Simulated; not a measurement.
**ZnS5 and its competing phases**

These are results of DFT PBE, scalar-relativistic, plane waves, PAW, not measurements. All cells share a 420 eV cutoff and Γ-centred k meshes spaced about 0.3 Å⁻¹ or finer (0.25 for metals, 2π included). No spin polarisation.

Formation energies are uncorrected and refer to the elements' standard structures at the same level.

These are static total energies at zero pressure. The reference form of S is held partly by dispersion forces, which this level lacks.

The competitors are the elements and 3 reference phases of this chemical system (from databases or known types: ZnS, ZnS2, ZnS3), relaxed at the same level; other known phases may be missing.

The candidate was reached from: a cell proposed by chemical analogy.

```cif
data_structure
_symmetry_space_group_name_H-M 'C2'
_symmetry_Int_Tables_number 5
_cell_length_a 5.6929
_cell_length_b 5.9583
_cell_length_c 9.0040
_cell_angle_alpha 90.000
_cell_angle_beta 104.220
_cell_angle_gamma 90.000
_cell_volume 296.06
loop_
_atom_site_label
_atom_site_type_symbol
_atom_site_symmetry_multiplicity
_atom_site_Wyckoff_symbol
_atom_site_fract_x
_atom_site_fract_y
_atom_site_fract_z
_atom_site_occupancy
Zn1 Zn 2 a 0.50000 0.40294 0.00000 1
S1 S 4 c 0.73481 0.19649 0.86462 1
S2 S 4 c 0.44855 0.10142 0.67780 1
S3 S 2 b 0.50000 0.30525 0.50000 1
```

Q: Into what would it decompose?

A: Its formation energy is -0.093 eV/atom. The lowest competing mixture at this composition is this:

```tsv
phase	space group	source	share of atoms	ΔE_f (eV/atom)
S	-	element	0.6667	-0.0011
ZnS	F-43m (No. 216)	COD	0.3333	-0.822
```

The lowest database cell of S (-0.0011) lies slightly below the reference, hence the non-zero entry.

The mixture lies at -0.275 eV/atom, and the candidate lies 182 meV/atom above it. The candidate matches no cell in the subsets of the Crystallography Open Database and the Materials Project at hand. It is metastable at best. Phonons aren't part of this comparison. It holds S–S units of three or more atoms (shortest 2.09 Å).
